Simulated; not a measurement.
Here is the system:

Relaxed SiSe2 (SiS2 type, space group Ibam):

```
CELL_PARAMETERS angstrom
     -3.15068     4.65079     2.92779
      3.15068    -4.65079     2.92779
      3.15068     4.65079    -2.92779
ATOMIC_POSITIONS crystal
  Se 0.87171 0.79484 0.66655
  Se 0.37171 0.70516 0.07686
  Se 0.62829 0.29484 0.92314
  Se 0.12829 0.20516 0.33345
  Si 0.75000 0.75000 0.00000
  Si 0.25000 0.25000 0.00000
```

In this cell atom 6 (Si, nearest neighbour Se at 2.289 Å; its periodic images, 5.9 Å or more away, move with it) is moved by s along Cartesian [110], unit vector (0.707, 0.707, 0.000); all other atoms and the cell stay fixed.

The numbers are results of PBEsol (plane waves to 420 eV, PAW, scalar-relativistic), not measurements. k mesh 6×6×6 (Γ-centred), Fermi-Dirac smearing 0.05 eV. Energies are smeared free energies. SiSe2 was relaxed with its symmetry unable to fall. The zero of ΔE is the undisplaced structure.

The scan covers s from -0.460 to 0.460 Å in 11 points.

**Question.** Is this a single well or a double well?

**Answer.** A single well with its minimum at or next to zero displacement.

**Question.** Is the energy the same for equal positive and negative displacements?

**Answer.** Even: the same for both signs. With its periodic images moving along, the atom's site symmetry in this cell is 222.

**Question.** What is the force constant k = d²E/ds² of this move at s = 0?

**Answer.** 13.0 eV/Å².

(A displaced cell: forces are minus the slopes of the energy, force constants its curvatures, and phonons follow from these.)
